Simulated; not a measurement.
Relaxation of a relaxed ScF3 cell with one F and one Sc atom exchanged in a cell of 4 atoms; 4 atoms in the cell, which starts as P4/mmm (No. 123), tP4; a = b = c = 4.020 Å, α = β = γ = 90.00°. Level of theory: PBEsol (plane waves to 420 eV, PAW, scalar-relativistic). Γ-centred k-mesh 6×6×6 on the run's cell (coarser than for final values), Fermi–Dirac smearing 0.05 eV. This is the first round of the run.

The optimiser's lines from the output (shortened; P is positive under compression):

```
relax step   1: F+E_penalty+E_count = -4510.97463492 eV  Δ(F+E_penalty+E_count) = +0.000e0 eV  max|allowed force component| = 1.499e-29 eV/Å  Δτ_max = 0.0000 Å  P = +1.386 GPa  Ω = 64.988 Å³  (9 SCF iters, dr2 threshold 1.00e-7 eV, accepted)
relax step   2: F+E_penalty+E_count = -4512.43608062 eV  Δ(F+E_penalty+E_count) = -1.461e0 eV  max|allowed force component| = 1.416e-28 eV/Å  Δτ_max = 0.0000 Å  P = +0.713 GPa  Ω = 66.353 Å³  (10 SCF iters, dr2 threshold 4.00e-7 eV, accepted)
relax step   3: F+E_penalty+E_count = -4513.18909269 eV  Δ(F+E_penalty+E_count) = -7.530e-1 eV  max|allowed force component| = 2.051e-29 eV/Å  Δτ_max = 0.0000 Å  P = +4.486 GPa  Ω = 65.819 Å³  (8 SCF iters, dr2 threshold 4.00e-7 eV, accepted)
relax step   4: F+E_penalty+E_count = -4513.37371246 eV  Δ(F+E_penalty+E_count) = -1.846e-1 eV  max|allowed force component| = 4.585e-30 eV/Å  Δτ_max = 0.0000 Å  P = +1.349 GPa  Ω = 69.865 Å³  (8 SCF iters, dr2 threshold 4.00e-7 eV, accepted)
relax step   5: F+E_penalty+E_count = -4513.37380010 eV  Δ(F+E_penalty+E_count) = -8.763e-5 eV  max|allowed force component| = 1.426e-29 eV/Å  Δτ_max = 0.0000 Å  P = -0.364 GPa  Ω = 70.886 Å³  (7 SCF iters, dr2 threshold 4.00e-7 eV, accepted)
relax step   6: F+E_penalty+E_count = -4513.37482882 eV  Δ(F+E_penalty+E_count) = -1.029e-3 eV  max|allowed force component| = 3.195e-29 eV/Å  Δτ_max = 0.0000 Å  P = -0.003 GPa  Ω = 70.680 Å³  (5 SCF iters, dr2 threshold 4.00e-7 eV, accepted)
relax step   7: F+E_penalty+E_count = -4513.52678372 eV  Δ(F+E_penalty+E_count) = -1.520e-1 eV  max|allowed force component| = 3.330e-29 eV/Å  Δτ_max = 0.0000 Å  P = +2.872 GPa  Ω = 70.680 Å³  stress off target by 4.11e0 GPa  SCF on the basis re-selected at this cell (its energy is not comparable with the rows above)  (10 SCF iters)
relax step   8: F+E_penalty+E_count = -4513.55911161 eV  Δ(F+E_penalty+E_count) = -3.233e-2 eV  max|allowed force component| = 2.373e-28 eV/Å  Δτ_max = 0.0000 Å  P = +0.863 GPa  Ω = 73.388 Å³  (8 SCF iters, dr2 threshold 4.00e-7 eV, accepted)
relax step   9: F+E_penalty+E_count = -4513.55849255 eV  Δ(F+E_penalty+E_count) = +6.191e-4 eV  max|allowed force component| = 5.295e-29 eV/Å  Δτ_max = 0.0000 Å  P = -0.116 GPa  Ω = 74.733 Å³  (7 SCF iters, dr2 threshold 4.00e-7 eV, accepted)
relax step  10: F+E_penalty+E_count = -4513.55909330 eV  Δ(F+E_penalty+E_count) = -6.007e-4 eV  max|allowed force component| = 4.733e-30 eV/Å  Δτ_max = 0.0000 Å  P = -0.000 GPa  Ω = 74.569 Å³  (6 SCF iters, dr2 threshold 5.90e-8 eV, accepted)
relax step  11: F+E_penalty+E_count = -4513.57832882 eV  Δ(F+E_penalty+E_count) = -1.924e-2 eV  max|allowed force component| = 4.733e-30 eV/Å  Δτ_max = 0.0000 Å  P = +0.490 GPa  Ω = 74.569 Å³  stress off target by 5.78e-1 GPa  SCF on the basis re-selected at this cell (its energy is not comparable with the rows above)  (9 SCF iters)
relax step  12: F+E_penalty+E_count = -4513.57744702 eV  Δ(F+E_penalty+E_count) = +8.818e-4 eV  max|allowed force component| = 1.245e-29 eV/Å  Δτ_max = 0.0000 Å  P = +0.082 GPa  Ω = 75.218 Å³  (7 SCF iters, dr2 threshold 4.00e-7 eV, accepted)
relax step  13: F+E_penalty+E_count = -4513.57704968 eV  Δ(F+E_penalty+E_count) = +3.973e-4 eV  max|allowed force component| = 4.807e-30 eV/Å  Δτ_max = 0.0000 Å  P = +0.007 GPa  Ω = 75.344 Å³  (6 SCF iters, dr2 threshold 2.53e-8 eV, accepted)
relax step  14: F+E_penalty+E_count = -4513.57987197 eV  Δ(F+E_penalty+E_count) = -2.822e-3 eV  max|allowed force component| = 9.910e-30 eV/Å  Δτ_max = 0.0000 Å  P = +0.036 GPa  Ω = 75.344 Å³  stress off target by 4.71e-2 GPa  SCF on the basis re-selected at this cell (its energy is not comparable with the rows above)  (9 SCF iters)
relax step  15: F+E_penalty+E_count = -4513.57967421 eV  Δ(F+E_penalty+E_count) = +1.978e-4 eV  max|allowed force component| = 4.955e-30 eV/Å  Δτ_max = 0.0000 Å  P = +0.000 GPa  Ω = 75.408 Å³  (7 SCF iters, dr2 threshold 5.55e-9 eV, accepted)
relax step  16: F+E_penalty+E_count = -4513.57987888 eV  Δ(F+E_penalty+E_count) = -2.047e-4 eV  max|allowed force component| = 4.832e-30 eV/Å  Δτ_max = 0.0000 Å  P = +0.002 GPa  Ω = 75.408 Å³  stress off target by 2.39e-3 GPa  SCF on the basis re-selected at this cell (its energy is not comparable with the rows above)  (7 SCF iters)
```

From the first to the last row the energy changes by -0.65 eV/atom and the volume by +16.0 %. The last row is marked as not comparable with the walk above it, whose basis was carried along; it does compare with step 1, since both stand on a basis selected at the nominal cutoff for their own cell.

Energy and pressure jump between steps 6 and 7 at one geometry, where the plane-wave basis was selected anew. While the cell walks, the set of plane waves is carried along, so its effective cutoff drifts with the strain; re-selecting it at 420 eV moved the energy by -0.038 eV/atom and the pressure by 2.9 GPa. Only step 1 and rows on a re-selected basis compare with each other.

Later rounds, restarted from the end of this one on a renewed k-mesh, logged 4 more steps and released under 1 meV/atom more. The final structure after all rounds: P4/mmm (No. 123), tP4; a = 4.5709 Å, b = 4.5709 Å, c = 3.6092 Å, α = 90.00°, β = 90.00°, γ = 90.00°. Between re-selections the logged energies stand on a plane-wave basis carried along with the cell. No spin polarisation in the result.

The run could not lose the symmetry of its start.

All atoms sit on sites fixed by symmetry, so only the cell could relax.

The runs began from a structure in Materials Project; this end point is another cell, not compared with measured phases.
